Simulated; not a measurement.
Relaxed-ion elastic tensor of TaC (rock salt, space group No. 225) in GPa (Voigt order), plane-wave PAW r²SCAN; density 14.43 g/cm³, 11.10 Å³ per atom.

```
750  134  134  0.0  0.0  0.0
134  750  134  0.0  0.0  0.0
134  134  750  0.0  0.0  0.0
0.0  0.0  0.0  192  0.0  0.0
0.0  0.0  0.0  0.0  192  0.0
0.0  0.0  0.0  0.0  0.0  192
```

### Question
Is the crystal mechanically stable?

### Answer
Yes: the smallest eigenvalue of C is 192 GPa.

### Question
Work out the Voigt, Reuss and Hill averages.

### Answer
K_V = 339, K_R = 339, K_H = 339; G_V = 238, G_R = 226, G_H = 232 GPa.

### Question
Give Young's modulus, Poisson's ratio, Pugh's ratio and the universal anisotropy index.

### Answer
E = 9KG/(3K + G) = 567 GPa; ν = 0.22; K/G = 1.46 (brittle by the Pugh limit of 1.75); A_U = 5G_V/G_R + K_V/K_R − 6 = 0.27.

### Question
Estimate the sound speeds and the Debye temperature.

### Answer
v_l = √((K + 4G/3)/ρ) = 6710 m/s, v_t = √(G/ρ) = 4010 m/s, mean 4440 m/s; Θ = (h/k)(3n/4πV)^(1/3) v_m = 592 K.

### Question
Give the Zener ratio and Young's modulus along [100], [110] and [111].

### Answer
A = 2C44/(C11 − C12) = 0.62; 1/E = S11 − 2(S11 − S12 − S44/2)Γ with Γ = 0, 1/4, 1/3 gives 709, 526, 485 GPa.

### Question
Solve the Christoffel equation for the three sound speeds along [100], [110], [111].

### Answer
Eigenvalues of C_ijkl n_j n_l equal ρv². In km/s, slowest first: [100] 3.65, 3.65, 7.21; [110] 3.65, 4.62, 6.63; [111] 4.32, 4.32, 6.42.

Space group Fm-3m (rock salt). Symmetry was held in the r²SCAN relaxation; of distortions, only those at the zone centre were tested. The run is not spin-polarised. As this level gives no gap, shear constants depend on the k-mesh and smearing (Fermi–Dirac, 0.1 eV here). Spin–orbit coupling is left out wherever it is not named.

Potentials: the later of the program's two PAW sets.
